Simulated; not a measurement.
The relaxed structure here is a generated cell of Si2W: the first start was made by placing the elements on the sites of a structure type, and the end was not matched to a known phase here, so it may be hypothetical. Known forms of Si2W include space group No. 139.

A relaxed structure of Si2W. Space group Fm-3m (No. 225), AFLOW prototype AB2_cF12_225_a_c (C1, as in CaF2). Level of theory: PBE (plane waves to 420 eV, PAW, scalar-relativistic).

Space group Fm-3m (No. 225); a = b = c = 5.891 Å, α = β = γ = 90.00°

```csv
atom,site,symmetry,x,y,z
W,4a,m-3m,0.0000,0.0000,0.0000
Si,8c,-43m,0.2500,0.2500,0.2500
```
(The calculation used a cell of 3 atoms; values per cell refer to that cell.)

Volume per atom: 17.04 Å³
Density: 7.80 g/cm³
Band gap: no gap (metallic)
Density of states at the Fermi level: about 0.80 states/eV/atom (0.05 eV Fermi–Dirac broadening, 14×14×14 k-mesh)
Shortest distances: Si–W 2.55 Å; Si–Si 2.95 Å
k-mesh: 14×14×14

No spin polarisation in the result.

The run could not lose the symmetry of its start, so the end can be a saddle point.

All atoms sit on sites fixed by symmetry, so only the cell could relax.
